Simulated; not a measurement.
Te$_{2}$W:
```xyz
6
Lattice="3.4999 0.0000 0.0000 -1.7499 3.0310 0.0000 0.0000 0.0000 13.7406" Properties=species:S:1:pos:R:3 pbc="T T T"
Te     0.0000     2.0207     5.2607
Te     1.7499     1.0103     8.4799
Te     1.7499     1.0103    12.1310
Te     0.0000     2.0207     1.6096
W      0.0000     2.0207    10.3055
W      1.7499     1.0103     3.4352
```

Relaxed with PBE+D3(BJ). Special points in fractions of this cell's reciprocal vectors: Γ (0.000, 0.000, 0.000); M (0.500, 0.000, 0.000); K (0.333, 0.333, 0.000); A (0.000, 0.000, 0.500); L (0.500, 0.000, 0.500); H (0.333, 0.333, 0.500).

List the band energies nearest the valence-band maximum at these points for plane-wave PAW PBE+D3(BJ).

In eV from the valence-band maximum; about four levels below and three above (degenerate sets whole), none deeper than 8.9 eV; points with the same levels are listed once.

```csv
k,below,above
Γ,-0.96 -0.96 -0.42 -0.03,2.93 2.93 3.09 3.09 3.09 3.09
M,-1.33 -1.19 -0.82 -0.42,1.69 1.74 1.74
K,-2.00 -2.00 -0.38 0.00,1.07 1.07 1.12
A,-0.99 -0.99 -0.99 -0.99 -0.12 -0.12,2.96 2.96 2.96 2.96
L,-1.22 -1.22 -0.62 -0.62,1.71 1.71 2.02 2.02
H,-2.26 -2.26 -0.23 -0.23,1.07 1.07 1.73 1.73
```

Space group P6_3/mmc. The workflow started from a Materials Project entry (that database holds measured and hypothetical structures alike); the Crystallography Open Database copy checked does not list it. COD files the formula under space group No. 31, so this cell is another polymorph or a model. Its standing as an ambient phase is unchecked. Symmetry was held in the PBE+D3(BJ) relaxation; of distortions, only those at the zone centre were tested. No spin polarisation was allowed. Scalar-relativistic: spin–orbit coupling is off unless named, which matters more the heavier the elements.

Potentials: the later of the program's two PAW sets.
